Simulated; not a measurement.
KLaS$_{2}$ in space group R-3m (No. 166; S on 6c, La on 3b, K on 3a) under volume change, plane-wave PAW PBE, shape and atoms relaxed at each volume.

```
V (Å³/atom)  E − E(relaxed) (meV/atom)  P (GPa)  gap on the k-mesh (eV)
-----------  -------------------------  -------  ----------------------
26.815                            32.3     4.26                    2.54
27.700                            13.5     2.58                    2.60
28.584                             3.2     1.19                    2.65
29.468                             0.0     0.00                    2.69
30.352                             2.8    -1.01                    2.73
31.236                            10.8    -1.86                    2.77
32.120                            23.0    -2.57                    2.80
```

Problem. What does a third-order Birch–Murnaghan fit give for V₀, B₀ and B′?

Solution. V₀ = 29.46 Å³/atom, B₀ = 36.3 GPa, B′ = 4.6.

Problem. How does the gap respond to pressure near equilibrium?

Solution. dE_g/d ln V ≈ 1.4 eV, so dE_g/dP = −(dE_g/d ln V)/B₀ ≈ -39 meV/GPa (for the gap sampled on this mesh).

The workflow started from an entry of the Crystallography Open Database (COD, 300 K). Its standing as an ambient phase is unchecked. The cell was relaxed with PBE under the symmetry of its start; its stability against distortions is not shown here. Spin–orbit coupling is left out wherever it is not named.

Potentials: the later of the program's two PAW sets.
